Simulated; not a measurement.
Ru:
```yaml
crystal:
  lattice:
    - [2.67486, 0.00000, 0.00000]
    - [-1.33743, 2.31649, 0.00000]
    - [0.00000, 0.00000, 4.22587]
  atoms:
    - { symbol: Ru, position: [0.33333, 0.66667, 0.25000] }
    - { symbol: Ru, position: [0.66667, 0.33333, 0.75000] }
```

Relaxed with LDA. Special points in fractions of this cell's reciprocal vectors: Γ (0.000, 0.000, 0.000); M (0.500, 0.000, 0.000); K (0.333, 0.333, 0.000); A (0.000, 0.000, 0.500); L (0.500, 0.000, 0.500); H (0.333, 0.333, 0.500).

Q: List the band energies nearest the Fermi level at these points for LDA in a plane-wave PAW code.

A: In eV from the Fermi level; about four levels below and three above (degenerate sets whole), none deeper than 8.9 eV; … stands for higher levels left out; points with the same levels are listed once.

```
k                                below                above
-  -----------------------------------  -------------------
Γ              -2.06 -2.06 -1.51 -1.51          1.24 1.24 …
M              -3.23 -2.19 -1.90 -1.62       1.49 1.94 2.04
K              -3.99 -3.01 -3.01 -1.16       1.06 1.06 1.54
A  -2.97 -2.97 -2.97 -2.97 -2.86 -2.86                    …
L              -4.81 -4.81 -1.15 -1.15  0.45 0.45 1.77 1.77
H              -2.87 -2.87 -1.29 -1.29          1.28 1.28 …
```

Space group P6_3/mmc (hcp (Mg type)). Symmetry was held in the LDA relaxation. The run is not spin-polarised. Spin–orbit coupling is left out wherever it is not named.

Potentials: the earlier of the program's two PAW sets. The files were generated under PBE; for other functionals the program regenerates the frozen cores, and for LDA and PBEsol the local potential too.
